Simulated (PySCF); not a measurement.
## C4H7BO (SMILES C=C1CB(C)O1): properties at several levels of theory

```tsv
quantity	value	level	conditions
dipole moment	1.62 D	CAM-B3LYP/def2-TZVP, PySCF	[1]
dipole moment	1.46 D	PBE/def2-TZVP, PySCF	[1]
highest occupied level	-8.36 eV	CAM-B3LYP/def2-TZVP, PySCF	[1]
highest occupied level	-5.89 eV	PBE/def2-TZVP, PySCF	[1]
mean static polarisability	63.2 bohr³	CAM-B3LYP/def2-TZVP, PySCF	[1]
mean static polarisability	66.1 bohr³	PBE/def2-TZVP, PySCF	[1]
orbital gap	9.56 eV	CAM-B3LYP/def2-TZVP, PySCF	[1]
orbital gap	4.92 eV	PBE/def2-TZVP, PySCF	[1]
```

[1] gas phase, geometry B3LYP-D3(BJ)/def2-SVP.

Read each number with its level of theory.
